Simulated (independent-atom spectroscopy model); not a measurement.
# HoSi₂Au₂: ion backscattering

Material: HoSi₂Au₂, density 11.241 g/cm³ (from a DFT-relaxed cell). Simulated ion backscattering from a thin film (Rutherford cross sections with L'Ecuyer screening, mean atomic weights, no energy loss or resonances); ideal resolution, and atoms about as light as the ion give no peak.

Conditions: 2 MeV ⁴He ions, scattering angle 170°.

```csv
energy (keV),assignment,relative intensity,kinematic factor,cross section (b/sr)
1131,Si,3.1,0.5657,0.247
1816,Ho,36.1,0.9081,5.82
1845,Au,100.0,0.9225,8.07
```
